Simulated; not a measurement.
A starting guess for Be:

```
CELL_PARAMETERS angstrom
      2.29000     0.00000     0.00000
     -1.14500     1.98320     0.00000
      0.00000     0.00000     3.58843
ATOMIC_POSITIONS crystal
  Be 0.33333 0.66667 0.75000
  Be 0.66667 0.33333 0.25000
```

Problem. What pressure does LDA in a plane-wave PAW code find here?

Solution. -8.8 GPa.

Problem. Cell and atoms are relaxed under the start's symmetry. What changes?

Solution. The volume shrinks by 7.4 % and the energy changes by -17 meV/atom; space group P6_3/mmc. Structure at the end of this relaxation, on a 16×16×9 k-mesh:
```
CELL_PARAMETERS angstrom
      2.22964     0.00000     0.00000
     -1.11482     1.93092     0.00000
      0.00000     0.00000     3.50686
ATOMIC_POSITIONS crystal
  Be 0.33333 0.66667 0.75000
  Be 0.66667 0.33333 0.25000
```

The cell was relaxed with LDA under the symmetry of its start.

Potentials: the earlier of the program's two PAW sets. The files were generated under PBE; for other functionals the program regenerates the frozen cores, and for LDA and PBEsol the local potential too.
